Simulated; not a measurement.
An input:

Input:
```yaml
crystal:
  lattice:
    - [1.8830330181, 1.0871696199, 3.3222417222]
    - [-1.8830330181, 1.0871696199, 3.3222417222]
    - [0.0, -2.1743392398, 3.3222417222]
  atoms:
    - { symbol: As, position: [0.2301075763, 0.2301075763, 0.2301075763] }
    - { symbol: As, position: [0.7698924237, 0.7698924237, 0.7698924237] }
kpoints:
  mp_grid: { grid: [13, 13, 13] }
basis: { xc_grid: 2 }
hamiltonian:
  xc: lda
  pseudopotentials: { paw: { folder: ./paw }, kind: paw }
scf:
  occupations: { method: gaussian, width: 0.05 }
relax:
  f_tol: 0.01
  max_steps: 60
  cell: { stress_tol: 0.008 }
output: { eigenvalues: true }
```

Task: How many symmetry operations and irreducible k-points will the run report?

Result: 12 operations, 231 of 2197 k-points.

Task: With a cutoff of 420 eV, how many plane waves at Γ?

Result: 797.

It took very roughly 60 core-seconds on shared server cores.

Space group R-3m (A7 (α-As type)). The cell was relaxed with LDA under the symmetry of its start.

Potentials: the earlier of the program's two PAW sets. The files were generated under PBE; for other functionals the program regenerates the frozen cores, and for LDA and PBEsol the local potential too.

The program is a plane-wave DFT code.
